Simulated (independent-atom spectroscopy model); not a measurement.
# Ti₂Sn: X-ray fluorescence

Material: Ti₂Sn, density 6.665 g/cm³ (from a cell in the Crystallography Open Database). Simulated primary fluorescence of a thick homogeneous sample (Sherman equation, xraylib cascade cross sections); no secondary enhancement or detector response. Only a fixed set of main lines is modelled (Kα, Kβ; from Sc Lℓ, Lη, Lα, Lβ1-4,6,15, Lγ1-3; from Gd Mα and Mβ, which are rough), and Siegbahn partners within 80 eV are merged at their weighted mean. Lines under 1 keV or 0.3 % are left out.

Conditions: 40 keV photons, incidence 90°, take-off 30° from the surface.

```
energy (keV)  assignment  relative intensity  depth (μm)
       3.443    Sn Lα1,2                0.40         2.2
      25.044      Sn Kα2                52.6          47
      25.271      Sn Kα1               100.0          47
      28.471    Sn Kβ1,3                34.1          58
      29.111      Sn Kβ2                 6.6          59
```

The depth is the 1/e sampling depth of each line in this geometry.

No peak is listed for Ti: its lines are not excited, lie outside the range or fall under the cut.
